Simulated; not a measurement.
TePb:
```
TePb
1.0
    7.85254     0.00000     0.00000
    0.00000     4.47047     0.00000
    0.00000     0.00000     7.73604
Te Pb
4 4
Cartesian
  1.96251   3.35285   0.64574
  5.89003   1.11762   7.09030
  1.96376   1.11762   4.51376
  5.88878   3.35285   3.22228
  0.00060   3.35285   5.80157
  7.85194   1.11762   1.93447
  3.92567   1.11762   1.93355
  3.92687   3.35285   5.80250
```

This is the PBEsol-relaxed structure.

**Question.** All from PBEsol in a plane-wave PAW code, unless another level is named. Give the electronic character.

**Answer.** no gap, with almost no states at the Fermi level (zero-gap or semimetallic).

**Question.** Predict the formation energy from the elements (no fitted shifts).

**Answer.** -0.32 eV/atom.

**Question.** Give the HSE06 gap on the PBEsol cell.

**Answer.** 0.40 eV (a hybrid on a coarse mesh can open a false gap in a semimetal).

**Question.** Give the gap with spin–orbit coupling.

**Answer.** none (metallic).

Space group P6_3/mmc (NiAs type). The first step of the workflow began from a Materials Project structure, measured or hypothetical; the Crystallography Open Database copy checked does not list it. It is not the phase usual at ambient conditions (space group No. 225). The PBEsol relaxation kept the symmetry of its start; whether a distortion lowers the energy is not shown. The references are the lowest solids computed at this level, not always the standard phases. Scalar-relativistic: spin–orbit coupling is off unless named, which matters more the heavier the elements.

Potentials: the later of the program's two PAW sets.
